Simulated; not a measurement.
Problem. MgTe in space group P6_3mc (No. 186; Pearson symbol hP12) is relaxed with plane-wave PAW r²SCAN. What lattice parameters of the conventional cell result?

Solution. a = 4.574 Å, c = 22.388 Å.

Problem. Give the free coordinates with the occupied sites.

Solution. In one choice of origin and axes:

```
atom  site  symmetry       x       y       z
----  ----  --------  ------  ------  ------
Mg      2a       3m.  0.0000  0.0000  0.4997
Mg      2b       3m.  0.3333  0.6667  0.3333
Mg      2b       3m.  0.6667  0.3333  0.1666
Te      2a       3m.  0.0000  0.0000  0.3746
Te      2b       3m.  0.3333  0.6667  0.2081
Te      2b       3m.  0.6667  0.3333  0.0415
```

Problem. Is it a metal or does it have a gap at this level?

Solution. A gap of 3.12 eV, direct.

A made-up cell: these elements were put on the sites of a structure type; the Crystallography Open Database files this formula in space group No. 186, but the cells were not matched. Its standing as an ambient phase is unchecked. Symmetry was held in the r²SCAN relaxation; its stability against distortions is not shown here. Spin–orbit coupling is left out wherever it is not named.

Potentials: the later of the program's two PAW sets.
